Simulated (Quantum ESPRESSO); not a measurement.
```xyz
5
Lattice="5.7367 0.0000 0.0000 0.0000 5.7367 0.0000 0.0000 0.0000 5.7367" Properties=species:S:1:pos:R:3 pbc="T T T"
Rb     2.8683     2.8683     2.8683
Ca     0.0000     0.0000     0.0000
Br     2.8683     0.0000     0.0000
Br     0.0000     2.8683     0.0000
Br     0.0000     0.0000     2.8683
```
The geometry is a computed Materials Project entry, not a measured one. It is RbCaBr3 in Pm-3m; whether this form has been observed was not checked. Stability against distortions was not tested.

A lattice sum over point charges, one formal value an element (Rb +1, Ca +2, Br -1), with no Sternheimer factor, costs far less than a self-consistent run. Taken along the main axis of each site's self-consistent tensor, it gives:

```
site                V along that axis, point charges (a.u.)
------------------  ---------------------------------------
Br (atoms 3, 4, 5)                                    0.034
```

How do the values of PBE PAW (JTH datasets; density from pw.x of a modified build of Quantum ESPRESSO, gradients reconstructed from it by a script) compare?


```json
[
 {"site": "Br", "Vzz, PAW (a.u.)": "0.938", "PAW over point charges": "28"}
]
```
  Cores are frozen. Against all-electron runs on small test molecules, this scheme's |Vzz| missed by −5 % on Br.
